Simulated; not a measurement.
Te₂Rh:
```yaml
crystal:
  lattice:
    - [3.96401, 0.00000, 0.00000]
    - [-1.98200, 3.43293, 0.00000]
    - [0.00000, 0.00000, 5.49825]
  atoms:
    - { symbol: Rh, position: [0.00000, 0.00000, 0.00000] }
    - { symbol: Te, position: [0.33333, 0.66667, 0.24936] }
    - { symbol: Te, position: [0.66667, 0.33333, 0.75064] }
```

This is the PBE-relaxed structure.

Task: All from PBE (plane waves, PAW), unless another level is named. Predict the electronic character.

Result: metallic (no gap).

Task: Give the density of states at the Fermi level.

Result: 0.61 states/eV per atom (mean over ±0.08 eV).

Task: And the formation energy from the elements (no fitted shifts)?

Result: -0.38 eV/atom.

Space group P-3m1. The workflow started from an entry of the Crystallography Open Database (COD), which files this formula under 2 space groups. Whether it is the stable phase at ambient conditions was not checked. The cell was relaxed with PBE under the symmetry of its start; whether a distortion lowers the energy is not shown. The run is not spin-polarised. A crystal of weakly bound layers computed without a dispersion correction: the cell and the soft elastic constants depend strongly on that. With an odd number of electrons in the cell and no spin polarisation, the count alone makes it a metal. The references are the lowest solids computed at this level, not always the standard phases. Scalar-relativistic: spin–orbit coupling is off unless named, which matters more the heavier the elements.

Potentials: the later of the program's two PAW sets.
